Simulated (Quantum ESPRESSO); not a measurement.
Field gradients of F₂ from a PBE PAW density (pw.x of a modified build of Quantum ESPRESSO, JTH datasets) with the all-electron reconstruction of Petrilli and co-workers, 22.5 Ha, k-mesh 8×8×4 through Γ:

```xyz
4
Lattice="2.5563 -1.5840 0.0000 2.5563 1.5840 0.0000 -0.5621 0.0000 6.5977" Properties=species:S:1:pos:R:3 pbc="T T T"
F      3.5269     0.5061     3.9452
F      1.0236    -0.5061     2.6525
F      0.7426     0.5061     5.9514
F      3.8079    -0.5061     0.6463
```
The geometry is a computed Materials Project entry, not a measured one. It is F2 in C2/c; whether this form has been observed was not checked. Stability against distortions was not tested. Forces on the atoms reach 0.18 eV/Å at this level.

Vzz is the sum of three terms, each taken along its main axis: the smooth valence density, the ions (nucleus and frozen core) with the augmentation charges of all other spheres, and the all-electron minus smooth density in the atom's own sphere. The split hangs on the datasets.  Cores are frozen. Against all-electron runs on small test molecules, this scheme's |Vzz| missed by −6 to +4 % (−29 % in KF) on F.

| site | smooth valence density | ions and other spheres | own sphere | Vzz (a.u.) |
|---|---|---|---|---|
| F (atoms 1, 2, 3, 4) | 0.504 | 0.562 | ? | ? |

Task: Some entries are withheld; supply them.

Result: 
- F (atoms 1, 2, 3, 4), own sphere: 5.343
- F (atoms 1, 2, 3, 4), Vzz (a.u.): 6.409
